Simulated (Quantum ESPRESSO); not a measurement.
# Quadrupole interaction in KHF2

```yaml
crystal:
  lattice:
    - [-2.79946, 2.79946, 3.35283]
    - [2.79946, -2.79946, 3.35283]
    - [2.79946, 2.79946, -3.35283]
  atoms:
    - { symbol: K, position: [0.75000, 0.75000, 0.00000] }
    - { symbol: K, position: [0.25000, 0.25000, 0.00000] }
    - { symbol: H, position: [0.50000, 0.00000, 0.50000] }
    - { symbol: H, position: [0.00000, 0.50000, 0.50000] }
    - { symbol: F, position: [0.35594, 0.85594, 0.21188] }
    - { symbol: F, position: [0.64406, 0.14406, 0.78812] }
    - { symbol: F, position: [0.85594, 0.64406, 0.50000] }
    - { symbol: F, position: [0.14406, 0.35594, 0.50000] }
```
The cell comes from the Materials Project (a computed structure). It is KHF2 in I4/mcm; whether this form has been observed was not checked. Stability against distortions was not tested. Forces on the atoms reach 0.11 eV/Å at this level.

Principal values are ordered |Vxx| ≤ |Vyy| ≤ |Vzz|, η = (Vxx − Vyy)/Vzz, and C_Q = eQVzz/h is given by its size. Cores are frozen. Against all-electron runs on small test molecules, this scheme's |Vzz| missed by −3 to +1 % on H, −6 to +4 % (−29 % in KF) on F.

Quadrupole moments taken as inputs (sizes, barn, from the tables of PySCF and pymatgen): ³⁹K 0.0585, ²H 0.00286.

### Question
What do the calculations give at each independent site (field gradients by a PBE PAW density (pw.x of a modified build of Quantum ESPRESSO, JTH datasets) with the all-electron reconstruction of Petrilli and co-workers, 30 Ha, k-mesh 6×6×6 through Γ)?

### Answer
```tsv
site	site symmetry	Vzz (10²¹ V/m²)	η_Q	∣C_Q∣ (MHz)
K (atoms 1, 2)	422	under 0.2	–	under 0.27 (³⁹K)
H (atoms 3, 4)	mmm	0.81	0.03	0.056 (²H)
F (atoms 5, 6, 7, 8)	m2m	10.01	0.06	–
```
